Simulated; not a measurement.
Li:
```
CELL_PARAMETERS angstrom
      1.54770     0.89356     7.59040
     -1.54770     0.89356     7.59040
      0.00000    -1.78713     7.59040
ATOMIC_POSITIONS crystal
  Li 0.77776 0.77776 0.77776
  Li 0.22224 0.22224 0.22224
  Li 0.00000 0.00000 0.00000
```

Relaxed with r²SCAN. Special points in fractions of this cell's reciprocal vectors: Γ (0.000, 0.000, 0.000); T (0.500, 0.500, 0.500); H2 (0.824, 0.176, 0.500); H0 (0.500, -0.176, 0.176); L (0.500, 0.000, 0.000); S0 (0.338, -0.338, 0.000); S2 (0.662, 0.000, 0.338); F (0.500, 0.000, 0.500).

Q: List the band energies nearest the Fermi level at these points for DFT-r²SCAN with PAW potentials.

A: In eV from the Fermi level; about four levels below and three above (degenerate sets whole), none deeper than 8.9 eV; points with the same levels are listed once.

```
k               below                  above
--  -----------------  ---------------------
Γ   -3.88 -1.74 -1.74  5.99 5.99 13.85 13.85
T         -3.33 -3.33        0.02 2.99 11.17
H2                  –         1.62 1.95 2.32
L               -0.04         0.88 1.15 3.88
S0                  –         1.61 2.10 2.32
F                   –         0.27 0.37 1.24
```

Space group R-3m (9R (Sm type)). The first step of the workflow began from a Materials Project structure, measured or hypothetical; the Crystallography Open Database files this formula in space group No. 166, but the cells were not matched. It is not the phase usual at ambient conditions (space group No. 229). The cell was relaxed with r²SCAN under the symmetry of its start; of distortions, only those at the zone centre were tested.

Potentials: the later of the program's two PAW sets.
